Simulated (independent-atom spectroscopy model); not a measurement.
X-ray reflectivity of GaP / TiN / GaN

Simulated: specular X-ray reflectivity by Parratt recursion with Névot-Croce roughness and Henke factors; no beam divergence or background; θ is the grazing angle of incidence, not 2θ. Photon energy 8047.8 eV; layers from the top.

| layer | density (g/cm³) | thickness (nm) | roughness of its top (nm) |
| --- | --- | --- | --- |
| GaP | 3.83 | 1.78 | 0.38 |
| TiN | 4.66 | 1.81 | 0.39 |
| GaN | 6.15 | substrate | 0.6 |

```
θ (°)  log₁₀ R
  0.1    -0.01
 0.15    -0.02
  0.2    -0.02
 0.25    -0.04
  0.3    -0.06
 0.35    -0.58
  0.4    -1.25
 0.45    -1.69
  0.5    -2.05
 0.55    -2.37
  0.6    -2.64
 0.65    -2.89
  0.7    -3.09
 0.75    -3.24
  0.8    -3.36
 0.85    -3.46
  0.9    -3.53
 0.95    -3.60
    1    -3.67
 1.05    -3.75
  1.1    -3.83
 1.15    -3.91
  1.2    -4.01
 1.25    -4.11
  1.3    -4.22
 1.35    -4.33
  1.4    -4.45
 1.45    -4.57
  1.5    -4.70
 1.55    -4.81
  1.6    -4.91
 1.65    -4.99
  1.7    -5.05
 1.75    -5.09
  1.8    -5.12
 1.85    -5.13
  1.9    -5.14
 1.95    -5.15
    2    -5.16
 2.05    -5.18
  2.1    -5.20
 2.15    -5.23
  2.2    -5.27
 2.25    -5.31
  2.3    -5.36
 2.35    -5.41
  2.4    -5.47
 2.45    -5.53
  2.5    -5.60
 2.55    -5.67
```

The reflectivity stays below one half from 0.35° on. Away from its ends the grid shows no minima deeper than 0.02 in log₁₀ R, and log₁₀ R is -5.7 at 2.55°.
